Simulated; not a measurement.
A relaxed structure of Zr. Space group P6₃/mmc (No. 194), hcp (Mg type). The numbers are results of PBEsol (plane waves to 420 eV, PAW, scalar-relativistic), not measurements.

```xyz
2
Lattice="3.1847 0.0000 0.0000 -1.5924 2.7581 0.0000 0.0000 0.0000 5.1171" Properties=species:S:1:pos:R:3 pbc="T T T"
Zr     0.0000     1.8387     3.8378
Zr     1.5924     0.9194     1.2793
```

For Zr, the volume per atom comes out as 22.47 Å³. The band gap comes out as no gap (metallic) and the density of states at the Fermi level is about 0.97 states/eV/atom (0.05 eV Fermi–Dirac broadening, 17×17×9 k-mesh). The shortest distances is Zr–Zr 3.15 Å. The k-mesh comes out as 17×17×9.

No spin polarisation in the result.

The run could not lose the symmetry of its start.

It was reached from a disturbed copy of a P6/mmm (No. 191) cell (AFLOW prototype A_hP1_191_a (A_f, as in Sn)), against which it lies -0.35 eV/atom.
